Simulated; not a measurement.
Unnamed-code input:

Unnamed-code input:
```yaml
crystal:
  lattice:
    - [3.4181282708, 0.0, 0.0]
    - [0.0, 3.4181282708, 0.0]
    - [0.0, 0.0, 3.4181282708]
  atoms:
    - { symbol: Ta, position: [0.0, 0.0, 0.0] }
    - { symbol: Te, position: [0.5, 0.5, 0.5] }
kpoints:
  mp_grid: { grid: [12, 12, 12] }
basis: { xc_grid: 2 }
hamiltonian:
  xc: pbe
  pseudopotentials: { paw: { folder: ./paw }, kind: paw }
scf:
  occupations: { method: gaussian, width: 0.05 }
relax:
  f_tol: 0.01
  max_steps: 60
  cell: { stress_tol: 0.015 }
output: { eigenvalues: true }
```

Output (shortened):

```
Relaxation: its limit of steps is 60 (relax.max_steps)
Pseudopotentials: kind: paw
Pseudopotential: Ta, paw, valence charge 13
Pseudopotential: Te, paw, valence charge 16
Functional definition: PBE
Crystal: 2 atoms, lattice volume = 39.936 Å³
Basis set: ecut = 420 eV, 751 PW (Γ), exchange–correlation on 48×48×48 points (8 copies of the dense FFT grid, shifted against one another)
Bands: 19, of which v1, the nominal top of the filled ones, is band 15 counted from 1 (14 counted from 0)
Symmetry: 48 space group operations
Space group: Pm-3m (ITA 221), of the structure as read, at distance tolerance 3.4e-5 Å
k-points: 84 of 1728
Initial density: superposition of atomic densities (chi_scale 0.1, normalization cell, long waves kept (reshape's long-wave potential 0.00 eV rms))
Initial wavefunctions: pseudopotential atomic-orbital guess
Eigensolver: davidson
Functional: x = pbe(κ = 0.804, μ = 0.2195149727645171), c = pbe(β = 0.06672455060314922)
all-band conjugate gradients solve this SCF's bands
SCF 1 converged in 7 iterations: F = -16912.877896 eV  dr2 = 8.13e-9
relax step   1: F+E_penalty+E_count = -16912.87789638 eV  Δ(F+E_penalty+E_count) = +0.000e0 eV  max|allowed force component| = 0.0 eV/Å  Δτ_max = 0.0000 Å  P = +0.127 GPa  Ω = 39.936 Å³  (7 SCF iters, dr2 threshold 1.00e-7 eV, accepted)
density extrapolation: transplant  |δρ|_rms = 2.885e-2 e/Å³  SAD shift = 3.051e-3 e/Å³
Crystal: 2 atoms, lattice volume = 40.047 Å³
Initial density: handed on by an earlier stage of this run
Initial wavefunctions: those handed on with the density
SCF 2 converged in 6 iterations: F = -16912.877819 eV  dr2 = 1.21e-12
relax step   2: F+E_penalty+E_count = -16912.87781908 eV  Δ(F+E_penalty+E_count) = +7.730e-5 eV  max|allowed force component| = 0.0 eV/Å  Δτ_max = 0.0000 Å  P = -0.274 GPa  Ω = 40.047 Å³  energy of the carried Pulay correction = -2.641e-5 eV  (6 SCF iters, …
density extrapolation: transplant  |δρ|_rms = 2.879e-2 e/Å³  SAD shift = 2.083e-3 e/Å³
Crystal: 2 atoms, lattice volume = 39.971 Å³
SCF 3 converged in 6 iterations: F = -16912.877902 eV  dr2 = 5.96e-13
relax step   3: F+E_penalty+E_count = -16912.87790194 eV  Δ(F+E_penalty+E_count) = -5.563e-6 eV  max|allowed force component| = 0.0 eV/Å  Δτ_max = 0.0000 Å  P =  0.000 GPa  Ω = 39.971 Å³  energy of the carried Pulay correction = -8.377e-6 eV  (6 SCF iters, accepted)
Crystal: 2 atoms, lattice volume = 39.971 Å³
Initial wavefunctions: pseudopotential atomic-orbital guess (no wavefunctions were taken with the density)
SCF 4 converged in 8 iterations: F = -16912.877907 eV  dr2 = 4.11e-17
relax step   4: F+E_penalty+E_count = -16912.87790665 eV  Δ(F+E_penalty+E_count) = -4.703e-6 eV  max|allowed force component| = 0.0 eV/Å  Δτ_max = 0.0000 Å  P =  0.000 GPa  Ω = 39.971 Å³  stress off target by 2.82e-4 GPa  SCF on the basis re-selected at this …
SCF converged after 8 iterations
Stability not checked: this state was not tested for a lower state beside it, because too few of the mixer's solves of this state at the end of the SCF gave a …
Free energy (F): -16912.877907 eV
Harris-Foulkes:  -16912.877907 eV  (|F-HF|=7.28e-12)
Internal energy: -16912.875429 eV  (E = F + TS)
E sigma→0 (E₀):  -16912.876668 eV
Entropy (-TS):   -0.002477 eV (-1.239 meV/atom)
Fermi energy:    18.025486 eV
--- Per-component energies (eV) ---
  E_band       = -261.660841
  E_kinetic    = 568.470061
  E_local      = -1698.944039  (includes V_loc(G=0)·N_el)
  E_nonlocal   = 55.305368
  E_hartree    = 826.182550
  E_xc         = -444.402561
  E_vxc        = -336.846643  (∫ρ·V_xc dr)
  E_paw        = -12977.780649  (= ΣΔE_a)
  E_vpaw       = -502.010868  (= ΣTr[D̂ρ^β])
  E_aug_tail   = 0.000179  (compensation charges beyond the density's cutoff)
  E_ewald      = -3241.706339
  E_smearing   = -0.002477  (= −TS)
  E_closure    = 0.000000  (closes the sum)
  Σ components = -16912.877907   (vs F -16912.877907, Δ=0.00e0)
--- Forces (eV/Å), atoms counted from 1 ---
  atom   1  Ta     0.00000000     0.00000000     0.00000000
  atom   2  Te     0.00000000     0.00000000     0.00000000
  max |Σ_I F_I| component: 0.0 eV/Å
--- Stress (GPa, compression-positive) ---
       -0.000282       0.000000       0.000000
        0.000000      -0.000282       0.000000
        0.000000       0.000000      -0.000282
  P = ⅓ Tr σ = -0.0003 GPa (-0.003 kbar)
  The stress holds the Pulay correction. Without it, at fixed plane waves, as pw.x and ABINIT print it: P = -0.0384 GPa
  The stress includes an estimate of the error left by incomplete SCF convergence (largest component 0.0000 GPa).
--- Band table (eV; the first three rows and the last of 84) ---
  k-point 0: bands = ["-50.4955", "-19.9119", "-19.9119", "-19.8846", "-19.8846", "-19.8846", "-16.9225", "-16.9225", "-16.9225", "3.0873", "15.1557", "15.1557", "16.5034", "16.5034", "16.5034", "19.3814", "19.3814", "19.3814", "20.0461"]
  k-point 1: bands = ["-50.4952", "-19.9118", "-19.9100", "-19.8856", "-19.8856", "-19.8845", "-16.9331", "-16.9208", "-16.9208", "3.1771", "14.5924", "15.2011", "16.3505", "16.3505", "16.6028", "19.3935", "19.5951", "19.5951", "20.6296"]
  k-point 2: bands = ["-50.4944", "-19.9116", "-19.9048", "-19.8884", "-19.8884", "-19.8844", "-16.9616", "-16.9162", "-16.9162", "3.4396", "13.3316", "15.3307", "16.0005", "16.0005", "17.0511", "19.4270", "20.1392", "20.1392", "21.7204"]
  k-point 83: bands = ["-50.4819", "-19.9148", "-19.9148", "-19.9148", "-19.8659", "-19.8659", "-17.0149", "-17.0149", "-17.0149", "7.5129", "11.2698", "11.2698", "11.2698", "19.4862", "19.4862", "19.4862", "21.2446", "21.2446", "22.5147"]
  band table: 19 of 19 bands, residual norms ≤ 1.0e-3 eV
--- Relaxed structure (3 steps of the walk, 2 accepted, 1 SCFs on fresh bases) ---
  F+E_penalty+E_count = -16912.87790665 eV   max|allowed force component| = 0.0 eV/Å   (the final SCF, on the basis selected at the relaxed cell)
to start a new deck from the relaxed geometry:
  cell:  # Å, volume = 39.9712 Å³
    - [3.4191301930091496, 0.0, 0.0]
    - [0.0, 3.4191301930091496, 0.0]
    - [0.0, 0.0, 3.4191301930091496]
  atoms:
    - { symbol: Ta, position: [-3.362959360935319e-47, 3.202818438986018e-48, -1.0676061463286727e-48] }
    - { symbol: Te, position: [0.5, 0.5, 0.5] }
```

Cost: very roughly 24 core-seconds on shared cores.

The start of the workflow was typed in or built on a structure type; neither database checked (COD, Materials Project) lists it. Its standing as an ambient phase is unchecked. Symmetry was held in the PBE relaxation; its stability against distortions is not shown here. The run is not spin-polarised. Its formation energy is positive at this level, so the cell may be metastable or incomplete. Scalar-relativistic: spin–orbit coupling is off unless named, which matters more the heavier the elements.

Potentials: the earlier of the program's two PAW sets.

The unnamed code is a plane-wave DFT program.
